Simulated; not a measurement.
AlGa₃As₄ in space group P-4m2 (No. 115; Pearson symbol tP8) at seven volumes, the unnamed program at the r²SCAN level (PAW), shape and atoms relaxed at each. One row is withheld.

```json
[
 {"V (Å³/atom)": "20.722", "P (GPa)": "?", "gap on the k-mesh (eV)": "?"},
 {"V (Å³/atom)": "21.405", "P (GPa)": "5.21", "gap on the k-mesh (eV)": "1.65"},
 {"V (Å³/atom)": "22.088", "P (GPa)": "2.39", "gap on the k-mesh (eV)": "1.51"},
 {"V (Å³/atom)": "22.771", "P (GPa)": "0.00", "gap on the k-mesh (eV)": "1.29"},
 {"V (Å³/atom)": "23.454", "P (GPa)": "-2.03", "gap on the k-mesh (eV)": "1.07"},
 {"V (Å³/atom)": "24.137", "P (GPa)": "-3.74", "gap on the k-mesh (eV)": "0.86"},
 {"V (Å³/atom)": "24.820", "P (GPa)": "-5.20", "gap on the k-mesh (eV)": "0.66"}
]
```

Task: Fit the shown pressures and predict the withheld one.

Result: P = (3/2)B₀(x^(7/2) − x^(5/2))[1 + (3/4)(B′ − 4)(x − 1)] with x = (V₀/V)^(2/3). Least squares on the six rows gives V₀ = 22.771 Å³/atom, B₀ = 73.2 GPa, B′ = 4.51. At V = 20.722, x = 1.0649 and P = 8.54 GPa. The run itself gave 8.54 GPa.

Task: Do the same for the gap.

Result: A parabola in y = ln(V/V₀) gives E_g = 1.29 + (-6.6)y + (-9)y² eV; at y = -0.0943 that is 1.84 eV. The run gave 1.60 eV, so one smooth curve does not hold; the edges may move to other bands or points.

The start of the workflow was typed in or built on a structure type; neither database checked (COD, Materials Project) lists it. Its standing as an ambient phase is unchecked. The r²SCAN relaxation kept the symmetry of its start; whether a distortion lowers the energy is not shown. Scalar-relativistic: spin–orbit coupling is off unless named, which matters more the heavier the elements.

Potentials: the earlier of the program's two PAW sets. The files were generated under PBE; for other functionals the program regenerates the frozen cores, and for LDA and PBEsol the local potential too.
